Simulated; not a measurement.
BAs (wurtzite, P6_3mc) at seven volumes, the unnamed program at the PBEsol level (PAW), shape and atoms relaxed at each. One row is withheld.

| V (Å³/atom) | P (GPa) | gap on the k-mesh (eV) |
|---|---|---|
| 12.312 | 16.07 | 0.91 |
| 12.718 | 9.87 | 0.95 |
| 13.123 | 4.56 | 0.98 |
| 13.529 | 0.00 | 1.02 |
| 13.935 | ? | ? |
| 14.341 | -7.28 | 1.08 |
| 14.747 | -10.16 | 1.10 |

### Question
Fit the shown pressures and predict the withheld one.

### Answer
P = (3/2)B₀(x^(7/2) − x^(5/2))[1 + (3/4)(B′ − 4)(x − 1)] with x = (V₀/V)^(2/3). Least squares on the six rows gives V₀ = 13.529 Å³/atom, B₀ = 141 GPa, B′ = 4.09. At V = 13.935, x = 0.9805 and P = -3.92 GPa. The run itself gave -3.92 GPa.

### Question
Do the same for the gap.

### Answer
A parabola in y = ln(V/V₀) gives E_g = 1.02 + (1.1)y + (-1)y² eV; at y = 0.0296 that is 1.05 eV. The run gave 1.05 eV.

The first step of the workflow began from a Materials Project structure, measured or hypothetical; the Crystallography Open Database copy checked does not list it. It is not the phase usual at ambient conditions (space group No. 216). The PBEsol relaxation kept the symmetry of its start; whether a distortion lowers the energy is not shown. Spin–orbit coupling is left out wherever it is not named.

Potentials: the later of the program's two PAW sets.
